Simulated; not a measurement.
A run. Input:

Input:
```yaml
crystal:
  lattice:
    - [-1.575, 1.575, 1.575]
    - [1.575, -1.575, 1.575]
    - [1.575, 1.575, -1.575]
  atoms:
    - { symbol: Mo, position: [0.0, 0.0, 0.0] }
kpoints:
  mp_grid: { grid: [15, 15, 15] }
basis: { xc_grid: 2 }
hamiltonian:
  xc: pbesol
  pseudopotentials: { paw: { folder: ./paw }, kind: paw }
scf:
  occupations: { method: gaussian, width: 0.1 }
relax:
  f_tol: 0.02
  max_steps: 150
  cell: {}
output: { eigenvalues: true }
```

Output (shortened):

```
Pseudopotential: Mo, paw, valence charge 14
Functional definition: PBEsol
Crystal: 1 atoms, lattice volume = 15.628 Å³
Basis set: ecut = 420 eV, 321 PW (Γ), exchange–correlation on 40×40×40 points (8 copies of the dense FFT grid, shifted against one another)
Bands: 11, of which v1, the nominal top of the filled ones, is band 7 counted from 1 (6 counted from 0)
Symmetry: 48 space group operations
Space group: Im-3m (ITA 229), of the structure as read, at distance tolerance 2.5e-5 Å
k-points: 120 of 3375
SCF iter   1: F=—  HF=-4898.223190 eV  |F-HF|=—  |Δ(HF+E_count)|=         —  Δρ=1.11e-1  dr2=1.93e0  ethr=3.10e-3  ⟨swp⟩=5.0  Hψ=7349  notcnv=0
preconditioner: auto → none
SCF iter   2: F=—  HF=-4897.509181 eV  |F-HF|=—  |Δ(HF+E_count)|=   7.14e-1  Δρ=3.26e-2  dr2=5.58e-2  ethr=3.10e-3  ⟨swp⟩=2.0  Hψ=3496  notcnv=0  defer=10
SCF iter   3: F=—  HF=-4897.498166 eV  |F-HF|=—  |Δ(HF+E_count)|=   1.10e-2  Δρ=1.36e-2  dr2=9.59e-3  ethr=3.99e-4  ⟨swp⟩=1.0  Hψ=1398  notcnv=0  defer=10
SCF iter   4: F=—  HF=-4897.496258 eV  |F-HF|=—  |Δ(HF+E_count)|=   1.91e-3  Δρ=4.15e-4  dr2=6.71e-6  ethr=6.85e-5  ⟨swp⟩=1.0  Hψ=1326  notcnv=0  defer=10
SCF iter   5: F=—  HF=-4897.496297 eV  |F-HF|=—  |Δ(HF+E_count)|=   3.96e-5  Δρ=1.24e-4  dr2=4.87e-7  ethr=4.79e-8  ⟨swp⟩=2.0  Hψ=2154  notcnv=0  defer=10
SCF iter   6: F=-4897.496297 eV  HF=-4897.496297 eV  |F-HF|=3.23e-8  |Δ(HF+E_count)|=   1.28e-7  Δρ=3.50e-5  dr2=5.38e-8  ethr=7.14e-10  ⟨swp⟩=5.3  Hψ=6508  notcnv=0
SCF 1 converged in 6 iterations: F = -4897.496297 eV  dr2 = 5.38e-8
relax step   1: F+E_penalty+E_count = -4897.49629710 eV  Δ(F+E_penalty+E_count) = +0.000e0 eV  max|allowed force component| = 0.000e0 eV/Å  Δτ_max = 0.0000 Å  P = -4.955 GPa  Ω = 15.628 Å³  (6 SCF iters, dr2 threshold 1.00e-7 eV, accepted)
Crystal: 1 atoms, lattice volume = 14.783 Å³
iter 1 solved again at ethr=4.59e-6 eV; its pass at ethr=3.10e-3 eV (dr2=6.43e-4 eV) is discarded
SCF iter   1: F=—  HF=-4897.481273 eV  |F-HF|=—  |Δ(HF+E_count)|=         —  Δρ=3.46e-3  dr2=6.17e-4  ethr=4.59e-6  ⟨swp⟩=1.1  Hψ=9619  notcnv=0
preconditioner: auto → none
SCF iter   2: F=—  HF=-4897.481482 eV  |F-HF|=—  |Δ(HF+E_count)|=   2.09e-4  Δρ=1.66e-3  dr2=1.37e-4  ethr=4.41e-6  ⟨swp⟩=1.0  Hψ=1320  notcnv=0
SCF iter   3: F=—  HF=-4897.481563 eV  |F-HF|=—  |Δ(HF+E_count)|=   8.16e-5  Δρ=5.86e-5  dr2=1.22e-7  ethr=9.78e-7  ⟨swp⟩=1.0  Hψ=1320  notcnv=0
SCF iter   4: F=—  HF=-4897.481564 eV  |F-HF|=—  |Δ(HF+E_count)|=   1.05e-6  Δρ=1.96e-5  dr2=2.21e-8  ethr=7.14e-10  ⟨swp⟩=5.0  Hψ=6429  notcnv=0
SCF iter   5: F=-4897.481564 eV  HF=-4897.481564 eV  |F-HF|=2.00e-10  |Δ(HF+E_count)|=   5.29e-9  Δρ=3.05e-6  dr2=3.92e-10  ethr=1.58e-10  ⟨swp⟩=2.0  Hψ=4066  notcnv=0
SCF 2 converged in 5 iterations: F = -4897.481564 eV  dr2 = 3.92e-10
relax step   2: F+E_penalty+E_count = -4897.48156434 eV  Δ(F+E_penalty+E_count) = +1.473e-2 eV  max|allowed force component| = 0.000e0 eV/Å  Δτ_max = 0.0000 Å  P = +11.330 GPa  Ω = 14.783 Å³  energy of the carried Pulay correction = +1.211e-4 eV  (5 SCF …
Crystal: 1 atoms, lattice volume = 15.361 Å³
iter 1 solved again at ethr=2.13e-6 eV; its pass at ethr=3.10e-3 eV (dr2=2.99e-4 eV) is discarded
SCF iter   1: F=—  HF=-4897.500606 eV  |F-HF|=—  |Δ(HF+E_count)|=         —  Δρ=2.36e-3  dr2=2.98e-4  ethr=2.13e-6  ⟨swp⟩=2.0  Hψ=9554  notcnv=0
preconditioner: auto → none
SCF iter   2: F=—  HF=-4897.500716 eV  |F-HF|=—  |Δ(HF+E_count)|=   1.10e-4  Δρ=1.12e-3  dr2=6.60e-5  ethr=2.13e-6  ⟨swp⟩=1.0  Hψ=1320  notcnv=0
SCF iter   3: F=—  HF=-4897.500758 eV  |F-HF|=—  |Δ(HF+E_count)|=   4.23e-5  Δρ=6.75e-5  dr2=4.41e-7  ethr=4.72e-7  ⟨swp⟩=1.0  Hψ=1320  notcnv=0
SCF iter   4: F=—  HF=-4897.500758 eV  |F-HF|=—  |Δ(HF+E_count)|=   2.36e-8  Δρ=2.72e-5  dr2=3.13e-8  ethr=3.15e-9  ⟨swp⟩=2.1  Hψ=2076  notcnv=0
SCF iter   5: F=—  HF=-4897.500758 eV  |F-HF|=—  |Δ(HF+E_count)|=   3.25e-9  Δρ=3.32e-6  dr2=4.76e-10  ethr=2.23e-10  ⟨swp⟩=2.3  Hψ=2125  notcnv=0
SCF iter   6: F=-4897.500758 eV  HF=-4897.500758 eV  |F-HF|=9.09e-13  |Δ(HF+E_count)|=  2.46e-11  Δρ=2.96e-7  dr2=3.32e-12  ethr=1.00e-12  ⟨swp⟩=3.6  Hψ=5760  notcnv=0
SCF 3 converged in 6 iterations: F = -4897.500758 eV  dr2 = 3.32e-12
relax step   3: F+E_penalty+E_count = -4897.50075825 eV  Δ(F+E_penalty+E_count) = -4.461e-3 eV  max|allowed force component| = 0.000e0 eV/Å  Δτ_max = 0.0000 Å  P = -0.282 GPa  Ω = 15.361 Å³  energy of the carried Pulay correction = +3.758e-5 eV  (6 SCF iters, accepted)
Crystal: 1 atoms, lattice volume = 15.345 Å³
iter 1 solved again at ethr=1.87e-9 eV; its pass at ethr=3.10e-3 eV (dr2=2.62e-7 eV) is discarded
SCF iter   1: F=—  HF=-4897.500774 eV  |F-HF|=—  |Δ(HF+E_count)|=         —  Δρ=6.42e-5  dr2=2.34e-7  ethr=1.87e-9  ⟨swp⟩=2.0  Hψ=9001  notcnv=0
preconditioner: auto → none
SCF iter   2: F=-4897.500774 eV  HF=-4897.500774 eV  |F-HF|=2.51e-8  |Δ(HF+E_count)|=   6.10e-8  Δρ=3.16e-5  dr2=5.29e-8  ethr=7.14e-10  ⟨swp⟩=2.1  Hψ=3984  notcnv=0
SCF 4 converged in 2 iterations: F = -4897.500774 eV  dr2 = 5.29e-8
relax step   4: F+E_penalty+E_count = -4897.50077403 eV  Δ(F+E_penalty+E_count) = -1.578e-5 eV  max|allowed force component| = 0.000e0 eV/Å  Δτ_max = 0.0000 Å  P = +0.009 GPa  Ω = 15.345 Å³  energy of the carried Pulay correction = +3.983e-5 eV  (2 SCF iters, …
Crystal: 1 atoms, lattice volume = 15.345 Å³
iter 1 solved again at ethr=1.22e-8 eV; its pass at ethr=3.10e-3 eV (dr2=1.70e-6 eV) is discarded
SCF iter   1: F=—  HF=-4897.500731 eV  |F-HF|=—  |Δ(HF+E_count)|=         —  Δρ=3.86e-5  dr2=7.95e-8  ethr=1.22e-8  ⟨swp⟩=3.2  Hψ=11638  notcnv=0
preconditioner: auto → none
SCF iter   2: F=—  HF=-4897.500731 eV  |F-HF|=—  |Δ(HF+E_count)|=   9.53e-9  Δρ=1.69e-5  dr2=1.52e-8  ethr=5.68e-10  ⟨swp⟩=1.0  Hψ=1320  notcnv=0
SCF iter   3: F=—  HF=-4897.500731 eV  |F-HF|=—  |Δ(HF+E_count)|=   1.58e-9  Δρ=1.38e-6  dr2=2.18e-10  ethr=1.09e-10  ⟨swp⟩=2.0  Hψ=2097  notcnv=0
SCF iter   4: F=-4897.500731 eV  HF=-4897.500731 eV  |F-HF|=6.37e-12  |Δ(HF+E_count)|=  3.27e-11  Δρ=4.38e-7  dr2=6.92e-12  ethr=1.00e-12  ⟨swp⟩=3.5  Hψ=5557  notcnv=0
SCF 5 converged in 4 iterations: F = -4897.500731 eV  dr2 = 6.92e-12
relax step   5: F+E_penalty+E_count = -4897.50073111 eV  Δ(F+E_penalty+E_count) = +4.292e-5 eV  max|allowed force component| = 0.000e0 eV/Å  Δτ_max = 0.0000 Å  P = +0.010 GPa  Ω = 15.345 Å³  stress off target by 1.04e-2 GPa  SCF on the basis re-selected at …
basis re-selected at this cell: Δ(F+E_penalty+E_count) = +4.292e-5 eV, ΔP = +0.002 GPa vs the last step
SCF converged after 4 iterations
Stability not checked: this state was not tested for a lower state beside it, because too few of the mixer's solves of this state at the end of the SCF gave a …
Free energy (F): -4897.500731 eV
Harris-Foulkes:  -4897.500731 eV  (|F-HF|=6.37e-12)
Internal energy: -4897.497043 eV  (E = F + TS)
E sigma→0 (E₀):  -4897.498887 eV
Entropy (-TS):   -0.003688 eV (-3.688 meV/atom)
Fermi energy:    21.340704 eV
--- Per-component energies (eV) ---
  E_band       = -50.624601
  E_kinetic    = 422.950222
  E_local      = -757.907679  (includes V_loc(G=0)·N_el)
  E_nonlocal   = 149.873372
  E_hartree    = 257.533280
  E_xc         = -175.574214
  E_vxc        = -219.694174  (∫ρ·V_xc dr)
  E_paw        = -3154.281766  (= ΣΔE_a)
  E_vpaw       = -160.912946  (= ΣTr[D̂ρ^β])
  E_aug_tail   = 0.000049  (compensation charges beyond the density's cutoff)
  E_ewald      = -1640.299608
  E_core_change = 0.209300  (= ΣΔE_core)
  E_smearing   = -0.003688  (= −TS)
  E_closure    = 0.000000  (closes the sum)
  Σ components = -4897.500731   (vs F -4897.500731, Δ=0.00e0)
  [band-id]    e_kinetic+e_local+e_nonlocal+2·e_hartree+e_vxc+e_vpaw+e_augmentation_tail = -50.624595   (vs E_band -50.624601, Δ=5.69e-6)
--- Forces (eV/Å), atoms counted from 1 ---
  atom   1  Mo     0.00000000     0.00000000     0.00000000
  max |Σ_I F_I| component: 0.0 eV/Å
--- Stress (GPa, compression-positive) ---
        0.010367       0.000000       0.000000
        0.000000       0.010367       0.000000
        0.000000       0.000000       0.010367
  P = ⅓ Tr σ = 0.0104 GPa (0.104 kbar)
--- Band table (eV; the first three rows and the last of 120) ---
  k-point 0: bands = ["-39.8091", "-13.0410", "-13.0410", "-13.0410", "14.0678", "19.9950", "19.9950", "19.9950", "23.0743", "23.0743", "36.0940"]
  k-point 1: bands = ["-39.7970", "-13.1105", "-13.0623", "-13.0416", "14.2687", "19.8807", "19.9756", "20.1849", "22.9065", "23.0773", "36.2444"]
  k-point 2: bands = ["-39.7626", "-13.3041", "-13.1221", "-13.0431", "14.8262", "19.5737", "19.8847", "20.7435", "22.5907", "23.0974", "36.5634"]
  k-point 119: bands = ["-39.3261", "-14.0684", "-14.0557", "-14.0557", "15.8443", "15.8808", "25.2030", "25.2030", "25.4189", "30.2817", "30.9734"]
--- Relaxed structure (4 steps of the walk, 3 accepted, 1 SCFs on fresh bases) ---
  F+E_penalty+E_count = -4897.50073111 eV   max|allowed force component| = 0.000e0 eV/Å   (the final SCF, on the basis selected at the relaxed cell)
  cell:  # Å, volume = 15.3449 Å³
    - [-1.5654334677808597, 1.5654334677808597, 1.5654334677808597]
    - [1.5654334677808597, -1.5654334677808597, 1.5654334677808597]
    - [1.5654334677808597, 1.5654334677808597, -1.5654334677808597]
  atoms:
    - { symbol: Mo, position: [0.0, 0.0, 0.0] }
```

Cost: roughly 8 core-seconds on shared cores.

The cell was relaxed with PBEsol under the symmetry of its start. No spin polarisation was allowed. Spin–orbit coupling is left out wherever it is not named.

Potentials: the earlier of the program's two PAW sets. The files were generated under PBE; for other functionals the program regenerates the frozen cores, and for LDA and PBEsol the local potential too.

The program is a plane-wave DFT code.
